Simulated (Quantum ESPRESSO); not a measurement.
**Quadrupole interaction in CaCl$_{2}$ (changed cell)**

```xyz
6
Lattice="6.3114 0.0000 0.0000 0.0000 6.4657 0.0000 0.0000 0.0000 4.1788" Properties=species:S:1:pos:R:3 pbc="T T T"
Ca     3.1557     3.2328     2.0894
Ca     0.0000     0.0000     0.0000
Cl     4.9370     1.1736     2.0894
Cl     1.3743     5.2920     2.0894
Cl     1.7814     2.0592     0.0000
Cl     4.5300     4.4065     0.0000
```
The cell was made here from a computed Materials Project entry: Cl3 and its equivalents moved by 0.04 Å along (0.06, 1.00, 0.00), space group kept. The parent is CaCl2 in Pnnm; whether this form has been observed was not checked. Stability against distortions was not tested.

Computed: field gradients by the PAW reconstruction of the field gradient on a scalar-relativistic PBE ground state (a modified build of Quantum ESPRESSO, JTH datasets), 25 Ha, k-mesh 4×4×6 through Γ.

```json
[
 {"site": "Ca (atoms 1, 2)", "site symmetry": "2/m", "Vzz (10²¹ V/m²)": "0.89", "η_Q": "0.03", "∣C_Q∣ (MHz)": "0.88 (⁴³Ca)"},
 {"site": "Cl (atoms 3, 4, 5, 6)", "site symmetry": "m", "Vzz (10²¹ V/m²)": "-5.19", "η_Q": "0.47", "∣C_Q∣ (MHz)": "10.2 (³⁵Cl)"}
]
```

Quadrupole moments taken as inputs (sizes, barn, from the tables of PySCF and pymatgen): ⁴³Ca 0.0408, ³⁵Cl 0.0817.

Principal values are ordered |Vxx| ≤ |Vyy| ≤ |Vzz|, η = (Vxx − Vyy)/Vzz, and C_Q = eQVzz/h is given by its size. Cores are frozen. Against all-electron runs on small test molecules, this scheme's |Vzz| missed by −3 to −9 % on Cl. Ca had no test against all-electron runs.
